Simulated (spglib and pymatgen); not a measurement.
Film: Fe2Si, P-3m1 (No. 164), a = b = 3.8999 Å, c = 4.8174 Å, α = β = 90.00°, γ = 120.00°.

Substrate: InP, F-43m (No. 216), a = b = c = 5.9039 Å, α = β = γ = 90.00°; face (001).

**Question.** Find a small coincidence cell for low-index faces of Fe2Si on InP (001), and its misfit.

**Answer.** This is not unique; one that fits is lattice matching after Zur and McGill, cells up to 250 Å², about 3 % in length and 1 % in angle, strain as put on the film; geometry alone, chemistry at the interface ignored.

```json
[
 {"film face": "(001)", "film meshes": "none", "substrate meshes": "–", "area (Å²)": "–", "side 1 (Å)": "–", "side 2 (Å)": "–", "angle (°)": "–", "strain 1 (%)": "–", "strain 2 (%)": "–"},
 {"film face": "(100)", "film meshes": "10", "substrate meshes": "11", "area (Å²)": "191.7", "side 1 (Å)": "9.33", "side 2 (Å)": "20.87", "angle (°)": "79.7", "strain 1 (%)": "+1.8", "strain 2 (%)": "+0.4"},
 {"film face": "(110)", "film meshes": "none", "substrate meshes": "–", "area (Å²)": "–", "side 1 (Å)": "–", "side 2 (Å)": "–", "angle (°)": "–", "strain 1 (%)": "–", "strain 2 (%)": "–"},
 {"film face": "(012)", "film meshes": "none", "substrate meshes": "–", "area (Å²)": "–", "side 1 (Å)": "–", "side 2 (Å)": "–", "angle (°)": "–", "strain 1 (%)": "–", "strain 2 (%)": "–"}
]
```

InP: The structure is the DFT-relaxed one (GGA, GGA+U or r2SCAN) of Materials Project entry mp-20351.

Structure: Materials Project mp-22787, relaxed with DFT. Analysis: spglib and pymatgen, 0.01 Å.
